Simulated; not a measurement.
Mg$_{2}$Ga$_{5}$:
```xyz
14
Lattice="-4.2906 4.2906 3.5251 4.2906 -4.2906 3.5251 4.2906 4.2906 -3.5251" Properties=species:S:1:pos:R:3 pbc="T T T"
Mg     1.7233     1.7233     3.5251
Mg     2.5673     2.5673     0.0000
Mg    -1.7233     1.7233     3.5251
Mg     1.7233    -1.7233     3.5251
Ga     0.0000     6.0214     1.2846
Ga     4.2906    -1.7308     2.2405
Ga     2.5598     0.0000     1.2846
Ga     1.7308     4.2906     2.2405
Ga     0.0000     2.5598     1.2846
Ga     4.2906     1.7308     2.2405
Ga     6.0214     0.0000     1.2846
Ga    -1.7308     4.2906     2.2405
Ga     0.0000     0.0000     4.9826
Ga     0.0000     0.0000     2.0676
```

Relaxed with r²SCAN. Special points in fractions of this cell's reciprocal vectors: Γ (0.000, 0.000, 0.000); X (0.000, 0.000, 0.500); M (-0.500, 0.500, 0.500); Z (0.419, 0.419, -0.419); Z0 (-0.419, 0.581, 0.419); P (0.250, 0.250, 0.250); N (0.000, 0.500, 0.000).

Task: List the band energies nearest the Fermi level at these points for r²SCAN in a plane-wave PAW code.

Result: In eV from the Fermi level; about four levels below and three above (degenerate sets whole), none deeper than 8.9 eV; points with the same levels are listed once.

```
k                          below                     above
-  -----------------------------  ------------------------
Γ  -3.79 -3.79 -2.45 -2.45 -2.17            0.23 0.95 1.01
X        -2.01 -1.75 -1.29 -0.90            0.35 0.52 0.67
M        -0.53 -0.47 -0.47 -0.44       0.29 0.78 1.30 1.30
Z        -0.44 -0.44 -0.10 -0.04  0.35 0.95 1.43 1.44 1.44
P        -2.04 -0.95 -0.95 -0.02       0.83 1.22 2.18 2.18
N        -1.29 -0.91 -0.77 -0.32            0.08 0.59 1.83
```

Space group I4/mmm. The workflow started from a Materials Project entry (that database holds measured and hypothetical structures alike); the Crystallography Open Database copy checked does not list it. Its standing as an ambient phase is unchecked. The cell was relaxed with r²SCAN under the symmetry of its start; whether a distortion lowers the energy is not shown. Spin–orbit coupling is left out wherever it is not named.

Potentials: the later of the program's two PAW sets.
